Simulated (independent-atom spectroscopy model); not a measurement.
Line intensities are computed for a thin foil, without absorption or detector efficiency. Only a fixed set of main lines is modelled (Kα, Kβ; from Sc Lℓ, Lη, Lα, Lβ1-4,6,15, Lγ1-3; from Gd Mα and Mβ, which are rough), and Siegbahn partners within 80 eV are merged at their weighted mean. Lines under 0.5 % are left out. Conditions: 100 keV beam, spectrum up to 20 keV.

Question: Which composition gives this spectrum?

```tsv
energy (keV)	relative intensity
0.884	5.6
0.907	2.0
1.012	100.0
1.035	38.9
1.107	5.2
3.954	3.3
4.331	1.1
4.465	86.3
4.827	38.2
4.897	15.0
4.994	0.75
5.157	13.6
5.531	6.2
5.804	3.4
8.631	80.7
9.572	11.0
```

In this model the signal per atom, relative to the largest, is 1.00 for the peak at 1.012, 0.863 for the peak at 4.465.

A. BaZn₂
B. BaZn
C. BaZn₁₃
D. BaZn₅

Answer: B. Assignments: 0.884 Zn Lℓ, 0.907 Zn Lη, 1.012 Zn Lα1,2, 1.035 Zn Lβ1, 1.107 Zn Lβ3,4, 3.954 Ba Lℓ, 4.331 Ba Lη, 4.465 Ba Lα1,2, 4.827 Ba Lβ1, 4.897 Ba Lβ3,4, 4.994 Ba Lβ6, 5.157 Ba Lβ2,15, 5.531 Ba Lγ1, 5.804 Ba Lγ2,3, 8.631 Zn Kα1,2, 9.572 Zn Kβ1,3. Intensity over signal per atom gives Zn 100.0/1.00 ≈ 100, Ba 86.3/0.863 ≈ 100, in the ratio 1 : 1.
